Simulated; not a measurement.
TiPbO$_{3}$:
```
CELL_PARAMETERS angstrom
      3.96657     0.00000     0.00000
      0.00000     3.96657     0.00000
      0.00000     0.00000     3.96657
ATOMIC_POSITIONS crystal
  Ti 0.50000 0.50000 0.50000
  Pb 0.00000 0.00000 0.00000
  O  0.50000 0.00000 0.50000
  O  0.00000 0.50000 0.50000
  O  0.50000 0.50000 0.00000
```

Relaxed with PBE. Special points in fractions of this cell's reciprocal vectors: Γ (0.000, 0.000, 0.000); X (0.000, 0.500, 0.000); M (0.500, 0.500, 0.000); R (0.500, 0.500, 0.500).

Problem. List the band energies nearest the valence-band maximum at these points for plane-wave PAW PBE with spin–orbit coupling.

Solution. In eV from the valence-band maximum; about four levels below and three above (degenerate sets whole), none deeper than 8.9 eV; points with the same levels are listed once.

| k | below | above |
|---|---|---|
| Γ | -0.93 -0.93 -0.93 -0.93 | 1.62 1.62 1.62 1.62 |
| X | -0.93 -0.93 0.00 0.00 | 1.64 1.64 2.39 2.39 |
| M | -1.50 -1.50 -0.31 -0.31 | 3.26 3.26 3.28 3.28 |
| R | -0.35 -0.35 -0.35 -0.35 | 3.36 3.36 3.62 3.62 3.62 3.62 |

Space group Pm-3m (cubic perovskite). This is a known high-temperature phase of the composition, computed here at zero pressure and temperature. The PBE relaxation kept the symmetry of its start; its stability against distortions is not shown here. No spin polarisation was allowed.

Potentials: the earlier of the program's two PAW sets.
